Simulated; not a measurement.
ZnS:
```
CELL_PARAMETERS angstrom
      1.80438     1.04176     2.94659
     -1.80438     1.04176     2.94659
      0.00000    -2.08352     2.94659
ATOMIC_POSITIONS crystal
  Zn 0.75035 0.75035 0.75035
  S  0.24965 0.24965 0.24965
```

Relaxed with PBE.

Which orbitals make up the states near the Fermi level in DFT-PBE with PAW potentials?

Within 0.5 eV of the Fermi level: S 3p 86 %, Zn 3d 6 %, Zn 4s 5 %. Projections are on Löwdin-orthogonalised atomic valence shells; empty p or d shells of many metals are not among them.

Tabulate the density of states.

States/eV per cell of 2 atoms, in 0.25 eV bins, energy from the Fermi level.

```
E (eV)  total  Zn 3d  S 3p  Zn 4s
------  -----  -----  ----  -----
-7.85    0.00   0.00  0.00   0.00
-7.60    0.00   0.00  0.00   0.00
-7.35    0.00   0.00  0.00   0.00
-7.10    0.17   0.09  0.06   0.03
-6.85    1.49   0.97  0.38   0.13
-6.60    8.62   7.39  1.03   0.17
-6.35   13.88  13.10  0.71   0.02
-6.10   14.37  14.21  0.10   0.01
-5.85    1.43   1.30  0.05   0.01
-5.60    0.04   0.03  0.00   0.00
-5.35    0.29   0.14  0.10   0.06
-5.10    1.02   0.36  0.44   0.21
-4.85    1.34   0.32  0.72   0.25
-4.60    2.08   0.40  1.21   0.35
-4.35    1.12   0.20  0.65   0.18
-4.10    0.63   0.10  0.36   0.10
-3.85    0.69   0.08  0.45   0.10
-3.60    0.77   0.07  0.54   0.09
-3.35    0.82   0.06  0.61   0.09
-3.10    0.87   0.06  0.67   0.08
-2.85    0.96   0.06  0.77   0.07
-2.60    1.11   0.06  0.92   0.06
-2.35    1.29   0.06  1.11   0.05
-2.10    1.27   0.06  1.09   0.04
-1.85    1.27   0.07  1.10   0.04
-1.60    1.26   0.07  1.10   0.03
-1.35    1.27   0.07  1.12   0.02
-1.10    1.27   0.07  1.13   0.01
-0.85    1.29   0.07  1.16   0.01
-0.60    1.29   0.07  1.17   0.01
-0.35    1.26   0.08  1.15   0.00
-0.10    0.85   0.06  0.76   0.02
0.15     0.05   0.00  0.01   0.04
0.40     0.08   0.00  0.01   0.06
0.65     0.10   0.00  0.02   0.07
0.90     0.13   0.00  0.03   0.09
1.15     0.16   0.00  0.03   0.10
1.40     0.19   0.00  0.04   0.12
1.65     0.23   0.00  0.05   0.13
1.90     0.27   0.00  0.06   0.15
2.15     0.32   0.00  0.08   0.17
2.40     0.37   0.00  0.09   0.19
2.65     0.43   0.00  0.11   0.21
2.90     0.51   0.00  0.13   0.24
3.15     0.62   0.00  0.17   0.28
3.40     0.85   0.01  0.25   0.39
3.65     0.76   0.00  0.19   0.32
3.90     0.74   0.00  0.17   0.28
4.15     0.95   0.00  0.16   0.29
4.40     0.72   0.00  0.12   0.21
4.65     0.31   0.00  0.05   0.09
```

Space group R3m. The cell is a constructed one: a structure type filled with these elements; the Crystallography Open Database files this formula in space group No. 160, but the cells were not matched. It is not the phase usual at ambient conditions (space group No. 186, 216). Symmetry was held in the PBE relaxation; whether a distortion lowers the energy is not shown.

Potentials: the later of the program's two PAW sets.
